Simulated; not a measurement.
CdSnO2: balancing the decomposition

Method: DFT PBE, scalar-relativistic, plane waves, PAW. All cells share a 420 eV cutoff and Γ-centred k meshes spaced about 0.3 Å⁻¹ or finer (0.25 for metals, 2π included). No spin polarisation.

Energies over the elements count from the elements' standard structures at the same level (O₂ as a molecule), with no fitted energy shifts. The references include grey tin.

All energies are static (0 K, no zero-point motion).

A trial structure of CdSnO2 (reached from: a relaxed cell, shaken at random and relaxed again; relaxed: space group I4mm (No. 107), a = 3.923 Å, c = 9.751 Å) has a formation energy of -1.170 eV/atom. At its composition the lowest mixture among the elements and 11 reference phases computed alike (others may be missing) consists of these:

```json
{"phase": "Cd (solid)", "source": "element", "ΔE_f (eV/atom)": "-0.006"}
{"phase": "SnO2 (P4_2/mnm)", "source": "Materials Project", "ΔE_f (eV/atom)": "-1.612"}
```

The lowest database cell of Cd (-0.006) lies slightly below the reference, hence the non-zero entry.

Problem. Write the balanced decomposition and find its energy per atom, per formula unit and per mole of formula units.

Solution. Balancing Cd, Sn and O gives CdSnO2 → Cd + SnO2. The left side holds 4 atoms, and the products take 1/4 (Cd) and 3/4 (SnO2) of them. The mixture therefore lies at 1/4 × (-0.006) + 3/4 × (-1.612) = -1.211 eV/atom. The reaction energy is -1.211 − (-1.170) = -0.041 eV/atom. Times 4 atoms that is -0.164 eV per CdSnO2, and times 96.485 it is -16 kJ per mole of CdSnO2. Decomposition is downhill, so the trial structure is unstable against this mixture.
